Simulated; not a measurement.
HCl in space group Cmc2_1 (No. 36; H on 4a, Cl on 4a) is relaxed with the unnamed program at the PBE level (PAW). What lattice parameters of the conventional cell result?

a = 7.178 Å, b = 5.416 Å, c = 5.218 Å.

Give the free coordinates with the occupied sites.

In one choice of origin and axes:

```
atom  site  symmetry       x       y       z
----  ----  --------  ------  ------  ------
H       4a       m..  0.0000  0.0540  0.1785
Cl      4a       m..  0.0000  0.2177  0.9915
```

Is it a metal or does it have a gap at this level?

A gap of 5.97 eV, indirect.

The workflow started from an entry of the Crystallography Open Database (COD), which files this formula under 3 space groups. The PBE relaxation kept the symmetry of its start; its stability against distortions is not shown here. The substance is a gas or liquid at ambient conditions. The volume moved by 28 % from the start of the relaxation. A crystal of weakly bound molecules computed without a dispersion correction: the cell and the soft elastic constants depend strongly on that.

Potentials: the later of the program's two PAW sets.
